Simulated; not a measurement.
Run times of several calculations on V2O5

Cell: 14 atoms, space group Pmmn, a = 11.480 Å, b = 4.360 Å, c = 3.555 Å, α = 90.00°, β = 90.00°, γ = 90.00°.

All runs are DFT with the program on 4 threads of Intel Xeon Processor @ 2.70GHz (x86_64; 62 cores open to the job, memory cap 8.0 GiB, no GPU), a shared host.

**Question.** Rank the runs by wall time, shortest first.
A. relaxation of the ions, PBE, 420 eV, 2×5×5 k-points, smearing 0.02 eV
B. core holes on 4 sites, PBE, 420 eV, 4×4×4 k-points, fixed occupations, 28 atoms
C. dielectric tensor by linear response, PBE, 420 eV, 2×5×5 k-points, fixed occupations

**Answer.** A (52 s, 0.76 GiB), C (2.2 min, 1.5 GiB), B (14 min, 3 GiB).
